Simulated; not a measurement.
Relaxed-ion elastic tensor of SiMo2C in space group P6_3/mmc (No. 194; Si on 2d, Mo on 4f, C on 2a) in GPa (Voigt order), plane-wave PAW PBEsol; density 7.65 g/cm³, 12.59 Å³ per atom.

```
 332   158   209   0.0   0.0   0.0
 158   332   209   0.0   0.0   0.0
 209   209   369   0.0   0.0   0.0
 0.0   0.0   0.0   140   0.0   0.0
 0.0   0.0   0.0   0.0   140   0.0
 0.0   0.0   0.0   0.0   0.0  87.4
```

Task: Is the crystal mechanically stable?

Result: Yes: the smallest eigenvalue of C is 87.4 GPa.

Task: Work out the Voigt, Reuss and Hill averages.

Result: K_V = 243, K_R = 238, K_H = 240; G_V = 104, G_R = 95.0, G_H = 99.6 GPa.

Task: Give Young's modulus, Poisson's ratio, Pugh's ratio and the universal anisotropy index.

Result: E = 9KG/(3K + G) = 263 GPa; ν = 0.32; K/G = 2.41 (ductile by the Pugh limit of 1.75); A_U = 5G_V/G_R + K_V/K_R − 6 = 0.51.

Task: Estimate the sound speeds and the Debye temperature.

Result: v_l = √((K + 4G/3)/ρ) = 6990 m/s, v_t = √(G/ρ) = 3610 m/s, mean 4040 m/s; Θ = (h/k)(3n/4πV)^(1/3) v_m = 517 K.

Task: Solve the Christoffel equation for the three sound speeds along x, y, z.

Result: Eigenvalues of C_ijkl n_j n_l equal ρv². In km/s, slowest first: x 3.38, 4.28, 6.59; y 3.38, 4.28, 6.59; z 4.28, 4.28, 6.95.

Task: How much does each axis shrink under pressure?

Result: Linear compressibilities β_i = Σ_j S_ij (j = 1 to 3): x 1.7, y 1.7, z 0.77 per TPa.

The start of the workflow was typed in or built on a structure type; neither database checked (COD, Materials Project) lists it. Whether it is the stable phase at ambient conditions was not checked. The cell was relaxed with PBEsol under the symmetry of its start; its stability against distortions is not shown here. No spin polarisation was allowed. As this level gives no gap, shear constants depend on the k-mesh and smearing (Fermi–Dirac, 0.1 eV here).

Potentials: the earlier of the program's two PAW sets. The files were generated under PBE; for other functionals the program regenerates the frozen cores, and for LDA and PBEsol the local potential too.
